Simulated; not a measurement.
Simulated powder pattern, Cu Kα, λ = 1.54184 Å (kinematic, ideal powder, no thermal factors, no anomalous dispersion; the 30 strongest lines at most, above 1 %, up to 2θ = 90°):

| 2θ (°) | d (Å) | I/Imax (%) |
|---|---|---|
| 30.41 | 2.940 | 89 |
| 43.54 | 2.079 | 100 |
| 54.03 | 1.697 | 24 |
| 63.27 | 1.470 | 16 |
| 71.80 | 1.315 | 31 |
| 79.94 | 1.200 | 33 |

The pattern belongs to a structure relaxed with the unnamed program at the PBE level (PAW).

**Question.** Which compound is it?
A. Na, bcc (W type)
B. BAs, CsCl type
C. NiGe, Pnma (Ni on 4c, Ge on 4c)
D. GaCo, CsCl type

**Answer.** B, BAs, CsCl type

**Question.** Give the lattice parameters.

**Answer.** a = 2.940 Å.

Space group Pm-3m (CsCl type). The start of the workflow was typed in or built on a structure type; neither database checked (COD, Materials Project) lists it. It is not the phase usual at ambient conditions (space group No. 216). Symmetry was held in the PBE relaxation; whether a distortion lowers the energy is not shown. The volume moved by 31 % from the start of the relaxation. Its formation energy is positive at this level, so the cell may be metastable or incomplete.

Potentials: the earlier of the program's two PAW sets.
